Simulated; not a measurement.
Infrared lines of transverse zone-centre modes from PBEsol in a plane-wave PAW code:

```csv
ω (cm⁻¹),relative intensity
281,0.9
483,100
605,62
626,31
```

Question: Pick the material that matches.
(A) GaP, rock salt
(B) Ga, α-Ga
(C) GaIr, nearly CsCl type
(D) GaN, P4_2/mnm (Ga on 4g, N on 4f)

Answer: D, GaN, P4_2/mnm (Ga on 4g, N on 4f)

The start of the workflow was typed in or built on a structure type; neither database checked (COD, Materials Project) lists it. It is not the phase usual at ambient conditions (space group No. 186, 216). The PBEsol relaxation kept the symmetry of its start; whether a distortion lowers the energy is not shown. Spin–orbit coupling is left out wherever it is not named.

Potentials: the earlier of the program's two PAW sets. The files were generated under PBE; for other functionals the program regenerates the frozen cores, and for LDA and PBEsol the local potential too.
